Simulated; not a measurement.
Co₃Sn₂ and its competing phases

Level of theory: DFT PBE, scalar-relativistic, plane waves, PAW. All cells share a 420 eV cutoff and Γ-centred k meshes spaced at most about 0.3 Å⁻¹ (about 0.25 or finer for metals, 2π included). Spin is collinear in cells that carry moments; the others ran without spin or lost their moments.

The zero of energy is the elements' standard structures at the same level; no fitted shifts are applied. The references include grey tin.

All energies are static (0 K, no zero-point motion). Another magnetic order may lie lower.

The competitors are the elements and 6 reference phases of this chemical system (from databases or known types: Co2Sn, Co3Sn, Co3Sn2, CoSn, CoSn2, CoSn3), relaxed at the same level; other known phases may be missing.

The candidate was reached from: random cell.

```cif
data_structure
_symmetry_space_group_name_H-M 'P 1'
_symmetry_Int_Tables_number 1
_cell_length_a 4.5085
_cell_length_b 4.5547
_cell_length_c 6.5566
_cell_angle_alpha 90.000
_cell_angle_beta 90.000
_cell_angle_gamma 90.000
_cell_volume 134.64
loop_
_atom_site_label
_atom_site_type_symbol
_atom_site_fract_x
_atom_site_fract_y
_atom_site_fract_z
_atom_site_occupancy
Sn1 Sn 0.50000 0.50000 0.42188 1
Sn2 Sn 0.00000 0.50000 0.98554 1
Co1 Co 0.00000 0.50000 0.60943 1
Co2 Co 0.00000 0.76828 0.32164 1
Co3 Co 0.00000 0.23172 0.32164 1
```

Question: Into what would it decompose?

Answer: Its formation energy is 0.803 eV/atom. The lowest competing mixture at this composition is this:

| phase | space group | source | share of atoms | ΔE_f (eV/atom) |
| --- | --- | --- | --- | --- |
| Co | - | element | 0.2000 | -0.0005 |
| CoSn | P6/mmm (No. 191) | Materials Project | 0.8000 | -0.087 |

The lowest database cell of Co (-0.0005) lies slightly below the reference, hence the non-zero entry.

The mixture lies at -0.070 eV/atom, and the candidate lies 0.87 eV/atom above it. The candidate matches no cell in the subsets of the Crystallography Open Database and the Materials Project at hand. The margin is far too high for a likely synthesis. It carries parallel moments up to 1.2 μB.
